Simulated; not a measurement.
Input:

Input:
```yaml
crystal:
  lattice:
    - [2.9219198655, 0.0, 0.0]
    - [-1.4609599327, 2.5304568313, 0.0]
    - [0.0, 0.0, 2.8469208369]
  atoms:
    - { symbol: W, position: [0.0, 0.0, 0.0] }
    - { symbol: C, position: [0.6666666667, 0.3333333333, 0.5] }
kpoints:
  mp_grid: { grid: [16, 16, 14] }
  band_path:
    path:
      - [[0.0, 0.0, 0.0], [0.5, 0.0, 0.0], [0.3333333333, 0.3333333333, 0.0], [0.0, 0.0, 0.0], [0.0, 0.0, 0.5], [0.5, 0.0, 0.5], [0.3333333333, 0.3333333333, 0.5], [0.0, 0.0, 0.5]]  # Γ-M-K-Γ-A-L-H-A
      - [[0.5, 0.0, 0.5], [0.5, 0.0, 0.0]]  # L-M
      - [[0.3333333333, 0.3333333333, 0.5], [0.3333333333, 0.3333333333, 0.0]]  # H-K
    npoints: 12
basis: { xc_grid: 2 }
hamiltonian:
  xc: pbe
  pseudopotentials: { paw: { folder: ./paw }, kind: paw }
scf:
  n_extra_bands: 8
  convergence: { dr2_threshold: 0.0000000001 }
  occupations: { method: gaussian, width: 0.05 }
checkpoint: { write: metal.run }
output:
  forces: true
  stress: true
  eigenvalues: true
  cutoff_correction: 700 eV
  dos:
    e_range: [-15.0, 12.0]
    de: 0.05
    nscf_kmesh: { grid: [24, 24, 22] }
    projected: { site_lists: { cell: [C, W] } }
```

Output (shortened):

```
Pseudopotential: W, paw, valence charge 14
Pseudopotential: C, paw, valence charge 4
Functional definition: PBE
Crystal: 2 atoms, lattice volume = 21.050 Å³
Basis set: ecut = 420 eV, 405 PW (Γ), exchange–correlation on 40×40×40 points (8 copies of the dense FFT grid, shifted against one another)
Bands: 17, of which v1, the nominal top of the filled ones, is band 9 counted from 1 (8 counted from 0)
Symmetry: 12 space group operations
Space group: P-6m2 (ITA 187), of the structure as read, at distance tolerance 2.8e-5 Å
k-points: 240 of 3584 (time reversal used)
SCF iter   1: F=—  HF=-10638.471462 eV  |F-HF|=—  |Δ(HF+E_count)|=         —  Δρ=1.35e-1  dr2=5.30e0  ethr=3.10e-3  ⟨swp⟩=5.2  Hψ=18175  notcnv=0  defer=45
preconditioner: auto → none
SCF iter   2: F=—  HF=-10637.897937 eV  |F-HF|=—  |Δ(HF+E_count)|=   5.74e-1  Δρ=1.01e-1  dr2=3.00e0  ethr=3.10e-3  ⟨swp⟩=2.0  Hψ=7091  notcnv=0  defer=761
SCF iter   3: F=—  HF=-10637.185957 eV  |F-HF|=—  |Δ(HF+E_count)|=   7.12e-1  Δρ=2.12e-2  dr2=1.31e-1  ethr=3.10e-3  ⟨swp⟩=2.4  Hψ=5747  notcnv=0  defer=761
SCF iter   4: F=—  HF=-10637.157361 eV  |F-HF|=—  |Δ(HF+E_count)|=   2.86e-2  Δρ=1.13e-3  dr2=1.12e-4  ethr=7.26e-4  ⟨swp⟩=2.1  Hψ=7103  notcnv=0  defer=740
SCF iter   5: F=—  HF=-10637.157489 eV  |F-HF|=—  |Δ(HF+E_count)|=   1.28e-4  Δρ=1.99e-4  dr2=3.35e-6  ethr=6.19e-7  ⟨swp⟩=2.2  Hψ=4975  notcnv=0  defer=740
SCF iter   6: F=—  HF=-10637.157496 eV  |F-HF|=—  |Δ(HF+E_count)|=   7.15e-6  Δρ=4.24e-5  dr2=1.07e-7  ethr=1.86e-8  ⟨swp⟩=2.5  Hψ=5197  notcnv=0  defer=740
SCF iter   7: F=—  HF=-10637.157499 eV  |F-HF|=—  |Δ(HF+E_count)|=   3.09e-6  Δρ=5.26e-6  dr2=4.99e-9  ethr=5.96e-10  ⟨swp⟩=2.1  Hψ=4641  notcnv=0  defer=740
SCF iter   8: F=-10637.157499 eV  HF=-10637.157499 eV  |F-HF|=1.46e-11  |Δ(HF+E_count)|=  1.78e-10  Δρ=4.90e-7  dr2=3.44e-11  ethr=1.00e-12  ⟨swp⟩=8.7  Hψ=20982  notcnv=0
SCF 1 converged in 8 iterations: F = -10637.157499 eV  dr2 = 3.44e-11
NSCF: frozen V_eff on 111 k-points
NSCF: frozen V_eff on 732 k-points
SCF converged after 8 iterations
Free energy (F): -10637.157499 eV
Harris-Foulkes:  -10637.157499 eV  (|F-HF|=1.46e-11)
Internal energy: -10637.156945 eV  (E = F + TS)
E sigma→0 (E₀):  -10637.157222 eV
Entropy (-TS):   -0.000554 eV (-0.277 meV/atom)
Estimated correction to a cutoff of 700 eV: -0.003693 eV
Fermi energy:    20.064779 eV
--- Per-component energies (eV) ---
  E_band       = -66.625881
  E_kinetic    = 508.189776
  E_local      = -611.900110  (includes V_loc(G=0)·N_el)
  E_nonlocal   = -2.816384
  E_hartree    = 249.784719
  E_xc         = -315.414593
  E_vxc        = -290.330320  (∫ρ·V_xc dr)
  E_paw        = -8677.280515  (= ΣΔE_a)
  E_vpaw       = -169.338296  (= ΣTr[D̂ρ^β])
  E_aug_tail   = 0.000168  (compensation charges beyond the density's cutoff)
  E_ewald      = -1787.720006
  E_smearing   = -0.000554  (= −TS)
  E_closure    = 0.000000  (closes the sum)
  Σ components = -10637.157499   (vs F -10637.157499, Δ=0.00e0)
  [band-id]    e_kinetic+e_local+e_nonlocal+2·e_hartree+e_vxc+e_vpaw+e_augmentation_tail = -66.625729   (vs E_band -66.625881, Δ=1.52e-4)
--- Forces (eV/Å), atoms counted from 1 ---
  atom   1  W      0.00000000     0.00000000     0.00000000
  atom   2  C      0.00000000     0.00000000     0.00000000
  max |Σ_I F_I| component: 2.13e-16 eV/Å
--- Stress (GPa, compression-positive) ---
       -0.001880       0.000000       0.000000
        0.000000      -0.001880       0.000000
        0.000000       0.000000      -0.002119
  P = ⅓ Tr σ = -0.0020 GPa (-0.020 kbar)
--- Band table (eV; the first three rows and the last of 240) ---
  k-point 0: bands = ["-53.8693", "-17.8545", "-17.7628", "-17.7628", "5.7675", "15.8825", "16.8199", "16.8199", "20.2091", "23.2883", "23.2883", "25.6544", "25.6544", "26.3703", "34.2820", "36.6718", "36.6718"]
  k-point 1: bands = ["-53.8674", "-17.8918", "-17.7596", "-17.7596", "5.8906", "15.8193", "16.8760", "16.8760", "20.1872", "22.8559", "22.8559", "25.9152", "25.9152", "26.4739", "34.5681", "36.6988", "36.6988"]
  k-point 2: bands = ["-53.8620", "-17.9951", "-17.7507", "-17.7507", "6.2487", "15.5502", "17.0388", "17.0388", "20.2686", "21.9993", "21.9993", "26.2204", "26.2204", "26.7554", "35.3138", "36.9840", "36.9840"]
  k-point 239: bands = ["-53.7709", "-18.3880", "-18.2557", "-18.1542", "9.2275", "13.0723", "14.7379", "18.4690", "19.4381", "24.4969", "26.3215", "27.3842", "29.1762", "30.0272", "31.1734", "33.6788", "35.6397"]
```

Cost: very roughly 23 core-seconds on shared cores.

The cell was relaxed with PBE under the symmetry of its start. No spin polarisation was allowed. Scalar-relativistic: spin–orbit coupling is off unless named, which matters more the heavier the elements.

Potentials: the earlier of the program's two PAW sets.

The program is a plane-wave DFT code.
